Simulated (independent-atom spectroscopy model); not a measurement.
Calculated thin-foil intensities (RBEB ionisation, xraylib yields and rates) for an ideal detector. Only a fixed set of main lines is modelled (Kα, Kβ; from Sc Lℓ, Lη, Lα, Lβ1-4,6,15, Lγ1-3; from Gd Mα and Mβ, which are rough), and Siegbahn partners within 80 eV are merged at their weighted mean. Lines under 0.5 % are left out. Conditions: 200 keV beam, spectrum up to 20 keV.

Question: Which composition gives this spectrum?

```
energy (keV)  relative intensity
       1.740                53.7
       1.836                 1.5
       1.979               100.0
       2.052                38.7
       4.289                 1.2
       4.838                29.5
       5.263                13.0
       5.276                 2.0
       5.363                 3.0
       5.613                 4.8
       6.054                 2.2
       6.335                 1.2
       8.041                 3.0
       9.167                62.7
       9.650                0.63
      10.510                 4.0
      10.525                0.74
      10.708                23.5
      10.868                 4.8
      10.919                11.4
      12.513                 4.5
      12.841                 1.0
      12.924                 1.3
```

In this model the signal per atom, relative to the largest, is 0.537 for the peak at 1.740, 1.00 for the peak at 1.979, 0.590 for the peak at 4.838.

A. CeSi₂Ir₂
B. Ce₂Si₅Ir₃
C. CeSi₃Ir
D. CeSiIr₂

Answer: A. Assignments: 1.740 Si Kα1,2, 1.836 Si Kβ1,3, 1.979 Ir Mα1,2, 2.052 Ir Mβ, 4.289 Ce Lℓ, 4.838 Ce Lα1,2, 5.263 Ce Lβ1, 5.276 Ce Lβ4, 5.363 Ce Lβ3, 5.613 Ce Lβ2,15, 6.054 Ce Lγ1, 6.335 Ce Lγ2,3, 8.041 Ir Lℓ, 9.167 Ir Lα1,2, 9.650 Ir Lη, 10.510 Ir Lβ4, 10.525 Ir Lβ6, 10.708 Ir Lβ1, 10.868 Ir Lβ3, 10.919 Ir Lβ2,15, 12.513 Ir Lγ1, 12.841 Ir Lγ2, 12.924 Ir Lγ3. Intensity over signal per atom gives Si 53.7/0.537 ≈ 100, Ir 100.0/1.00 ≈ 100, Ce 29.5/0.590 ≈ 50, in the ratio 2 : 2 : 1.
